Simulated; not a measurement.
Relaxed CoPtO2 (delafossite type, space group R-3m):

```
CELL_PARAMETERS angstrom
      1.41078     0.81451     5.93405
     -1.41078     0.81451     5.93405
      0.00000    -1.62903     5.93405
ATOMIC_POSITIONS crystal
  Pt 0.00000 0.00000 0.00000
  Co 0.50000 0.50000 0.50000
  O  0.11234 0.11234 0.11234
  O  0.88766 0.88766 0.88766
```

In each cell atom 2 (Co, nearest neighbour O at 1.895 Å; its periodic images, 2.8 Å or more away, move with it) moves by s·(0.577, 0.577, 0.577) (along Cartesian [111]), the rest being held.

Level of theory: r2SCAN (plane waves to 500 eV, PAW, scalar-relativistic). k mesh 13×13×13 (Γ-centred), Fermi-Dirac smearing 0.05 eV. E stands for the smeared free energy. With partly filled bands, energies and forces of such displacements shift with the k mesh and the smearing. On this mesh the relaxed cell isn't quite at rest: it carries a pressure of -0.1 GPa (compression positive) at the zero of the scan. CoPtO2 is run without spin polarisation and with no Hubbard U. CoPtO2 was placed on the delafossite prototype; in this space group it isn't among the measured cells at hand, so whether it has been observed is unchecked. CoPtO2 was relaxed with its symmetry unable to fall. Spin-orbit coupling is left out, though Pt is heavy. The zero of ΔE is the undisplaced structure.

### Question
Estimate the ΔE (meV/cell) for s (Å) = -0.380, -0.228, -0.152, -0.076, 0.076, 0.152, 0.228, 0.304.

### Answer
| s (Å) | ΔE (meV/cell) |
|---|---|
| -0.380 | 2152 |
| -0.228 | 780 |
| -0.152 | 346 |
| -0.076 | 86 |
| 0.076 | 86 |
| 0.152 | 346 |
| 0.228 | 780 |
| 0.304 | 1387 |

(A displaced cell: forces are minus the slopes of the energy, force constants its curvatures, and phonons follow from these.)
